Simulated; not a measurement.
## Structure search for AlCu5

Level of theory: DFT PBE, scalar-relativistic, plane waves, PAW. All cells share a 420 eV cutoff and Γ-centred k meshes spaced at most about 0.3 Å⁻¹ (about 0.25 or finer for metals, 2π included). No spin polarisation.

The zero of energy is the elements' standard structures at the same level; no fitted shifts are applied.

These are static total energies at zero pressure. Only the structures computed here compete, so a lower one can exist. The k mesh leaves some 4 meV/atom of noise in the energy of each metallic cell.

Invented guesses were relaxed alike, and ends that match in structure were merged. ΔE counts from the first row. Coordination counts all near atoms (those within 1.25 times the shortest distance at each site; a plus sign parts nearer from farther groups; a slash parts the counts of unlike sites). The ends were matched against large subsets of the Crystallography Open Database and the Materials Project, so a missing match doesn't prove that a structure is unreported.

```
#                    reached from  type and space group  atoms  Å³/atom       coordination  ΔE (meV/atom)  gap on mesh (eV)  in databases                                                checks
1              Hf5Sc type (P-62m)       P-62m (No. 189)      6     12.3       Al 12, Cu 12              0              0.00      no match                                                     -
2   Cu/Al ordered on a cell of Ta         Pmmm (No. 47)      6     12.4       Al 12, Cu 12             41              0.00      no match  no imaginary mode at Γ (other wave vectors untested)
3  Al and Cu ordered on fcc sites      P4/mmm (No. 123)      6     12.4  Al 14, Cu 10+4/14             56              0.00      no match                                                     -
4  Al and Cu ordered on hcp sites       P-6m2 (No. 187)      6     12.5       Al 12, Cu 12            105              0.00      no match                                                     -
5  Al and Cu ordered on fcc sites       P-3m1 (No. 164)      6     12.5       Al 12, Cu 12            110              0.00      no match                                                     -
6                     random cell      P4/mmm (No. 123)      6     16.6      Al 2, Cu 5/10            640              0.00      no match                                                     -
7                     random cell      P6/mmm (No. 191)      6     22.4   Al 2, Cu 2+6/4+4            754              0.00      no match                                                     -
8                     random cell      P6/mmm (No. 191)      6     21.7       Al 2, Cu 4/5           1088              0.00      no match                                                     -
```

The lowest: Space group P-62m (No. 189), hexagonal, a = 4.490 Å, c = 4.234 Å. Al is surrounded by 12 Cu at 2.59 Å; Cu on a site of symmetry m2m is surrounded by 10 Cu at 2.59–2.60 Å and 2 Al at 2.59 Å; around Cu on a site of symmetry -6 lie 9 Cu at 2.59 Å and 3 Al at 2.59 Å. Its energy over the elements is −0.13 eV/atom. A negative formation energy is needed for stability but isn't enough: competing phases decide. An observed structure of this formula, if there is one, may be missing.

```cif
data_structure
_symmetry_space_group_name_H-M 'P 1'
_symmetry_Int_Tables_number 1
_cell_length_a 4.4897
_cell_length_b 4.4897
_cell_length_c 4.2341
_cell_angle_alpha 90.000
_cell_angle_beta 90.000
_cell_angle_gamma 120.000
_cell_volume 73.91
loop_
_atom_site_label
_atom_site_type_symbol
_atom_site_fract_x
_atom_site_fract_y
_atom_site_fract_z
_atom_site_occupancy
Al1 Al 0.00000 0.00000 0.50000 1
Cu1 Cu 0.66587 0.00000 0.00000 1
Cu2 Cu 0.00000 0.66587 0.00000 1
Cu3 Cu 0.33413 0.33413 0.00000 1
Cu4 Cu 0.33333 0.66667 0.50000 1
Cu5 Cu 0.66667 0.33333 0.50000 1
```

The second: Space group Pmmm (No. 47), orthorhombic, a = 2.667 Å, b = 3.549 Å, c = 7.859 Å. Al is surrounded by 10 Cu at 2.59–2.64 Å and 2 Al at 2.67 Å; around Cu on a site of symmetry mm2 lie 8 Cu at 2.57–2.68 Å and 4 Al at 2.59 Å; Cu on a second site of symmetry mm2 is surrounded by 11 Cu at 2.57–2.67 Å and 1 Al at 2.64 Å; Cu on a site of symmetry mmm has 12 Cu at 2.57–2.67 Å. Counting all near atoms, the first and the second both have Al 12, Cu 12. Shaken at random and relaxed again, row 3 falls into row 2, 15 meV/atom lower, so it is a saddle point or a shallow minimum. Cells without such a test can be saddle points.

```cif
data_structure
_symmetry_space_group_name_H-M 'P 1'
_symmetry_Int_Tables_number 1
_cell_length_a 2.6673
_cell_length_b 3.5490
_cell_length_c 7.8590
_cell_angle_alpha 90.000
_cell_angle_beta 90.000
_cell_angle_gamma 90.000
_cell_volume 74.39
loop_
_atom_site_label
_atom_site_type_symbol
_atom_site_fract_x
_atom_site_fract_y
_atom_site_fract_z
_atom_site_occupancy
Al1 Al 0.50000 0.50000 0.00000 1
Cu1 Cu 0.00000 0.00000 0.82951 1
Cu2 Cu 0.00000 0.00000 0.17049 1
Cu3 Cu 0.50000 0.50000 0.33629 1
Cu4 Cu 0.00000 0.00000 0.50000 1
Cu5 Cu 0.50000 0.50000 0.66371 1
```

Some structure types and database cells were kept out of the candidates from the start, so a known form may be missing.
